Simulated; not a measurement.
LaAl$_{2}$Si$_{2}$:
Space group P-3m1 (No. 164); a = b = 4.248 Å, c = 6.994 Å, α = β = 90.00°, γ = 120.00°

| atom | site | symmetry | x | y | z |
|---|---|---|---|---|---|
| La | 1a | -3m. | 0.0000 | 0.0000 | 0.0000 |
| Al | 2d | 3m. | 0.6667 | 0.3333 | 0.3630 |
| Si | 2d | 3m. | 0.3333 | 0.6667 | 0.2731 |

Relaxed with PBE.

### Question
Which orbitals make up the states near the Fermi level at the PBE level (PAW)?

### Answer
Within 0.5 eV of the Fermi level: La 5d 39 %, Al 3p 16 %, Si 3p 16 %, Al 3s 11 %, La 4f 8 %, outside the projected shells 5 %. Projections are on Löwdin-orthogonalised atomic valence shells; empty p or d shells of many metals are not among them.

### Question
Tabulate the density of states.

### Answer
States/eV per cell of 5 atoms, in 0.25 eV bins, energy from the Fermi level.

```
E (eV)  total  La 4f  Si 3p  La 5d
------  -----  -----  -----  -----
-7.85    4.31   0.01   0.06   0.29
-7.60    0.43   0.00   0.00   0.01
-7.35    0.00   0.00   0.00   0.00
-7.10    0.00   0.00   0.00   0.00
-6.85    0.00   0.00   0.00   0.00
-6.60    0.00   0.00   0.00   0.00
-6.35    0.00   0.00   0.00   0.00
-6.10    0.49   0.00   0.19   0.06
-5.85    1.76   0.00   0.71   0.17
-5.60    2.05   0.01   0.84   0.13
-5.35    1.40   0.01   0.56   0.13
-5.10    1.83   0.01   0.73   0.19
-4.85    1.75   0.01   0.70   0.18
-4.60    1.88   0.02   0.76   0.18
-4.35    1.77   0.02   0.72   0.18
-4.10    1.94   0.02   0.79   0.17
-3.85    1.51   0.01   0.61   0.12
-3.60    1.41   0.01   0.59   0.10
-3.35    1.77   0.01   0.76   0.15
-3.10    2.66   0.02   1.17   0.29
-2.85    4.71   0.04   2.15   0.62
-2.60    2.85   0.03   1.34   0.38
-2.35    3.14   0.03   1.57   0.52
-2.10    3.42   0.04   1.79   0.65
-1.85    3.69   0.07   1.95   0.81
-1.60    3.32   0.09   1.82   0.75
-1.35    2.63   0.10   1.50   0.56
-1.10    1.34   0.07   0.78   0.27
-0.85    0.80   0.04   0.38   0.18
-0.60    1.09   0.03   0.35   0.36
-0.35    1.16   0.04   0.26   0.46
-0.10    1.68   0.09   0.31   0.67
0.15     2.48   0.18   0.33   1.02
0.40     1.62   0.22   0.19   0.57
0.65     3.56   0.75   0.43   1.09
0.90     3.33   0.90   0.33   0.95
1.15     4.81   1.89   0.41   0.97
1.40     5.74   3.02   0.30   1.02
1.65    11.53   8.96   0.23   0.99
1.90    21.58  19.07   0.23   0.95
```

The workflow started from a Materials Project entry (that database holds measured and hypothetical structures alike); the Crystallography Open Database copy checked does not list it. Whether it is the stable phase at ambient conditions was not checked. The PBE relaxation kept the symmetry of its start; whether a distortion lowers the energy is not shown. Spin–orbit coupling is left out wherever it is not named.

Potentials: the earlier of the program's two PAW sets.
